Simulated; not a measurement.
Formation energies at 0 K from plane-wave PAW r²SCAN, against the elements in the same set-up, with no fitted corrections:

```json
[
 {"phase": "Nb3Ru, Fm-3m (Nb on 8c, Nb on 4b, Ru on 4a)", "ΔH_f (eV/atom)": "-0.234"},
 {"phase": "NbRu3, Cu3Au type", "ΔH_f (eV/atom)": "-0.153"},
 {"phase": "NbRu, P2/m (Nb on 2m, Nb on 1a, Ru on 1e, Ru on 2n)", "ΔH_f (eV/atom)": "-0.252"}
]
```

**Question.** Is NbRu, P2/m (Nb on 2m, Nb on 1a, Ru on 1e, Ru on 2n) stable against these phases and the elements?

**Answer.** The lowest competing mixture is 0.50 NbRu3 + 0.50 Nb3Ru (fractions of atoms) at -0.194 eV/atom, so it lies 58 meV/atom below it and is stable within this set. The full set behind this holds at least three quarters of the ordered compounds of these elements in the selection from the Crystallography Open Database that was checked; others could change the result.

Typed or built starts, not in the databases checked: NbRu, P2/m (Nb on 2m, Nb on 1a, Ru on 1e, Ru on 2n). Standing as an ambient phase not checked: Nb3Ru, Fm-3m (Nb on 8c, Nb on 4b, Ru on 4a); NbRu3, Cu3Au type. Perhaps ordered models of mixed-site phases: Nb3Ru, Fm-3m (Nb on 8c, Nb on 4b, Ru on 4a). All cells were relaxed under the symmetry of their starts (and spin orders); stability against distortions was not tested throughout. Rows with no word on spin ran without spin polarisation. Scalar-relativistic: spin–orbit coupling is off unless named, which matters more the heavier the elements.

Potentials: the later of the program's two PAW sets.

Formation energies count from the lowest solids of the elements computed at the same level, not from gases.
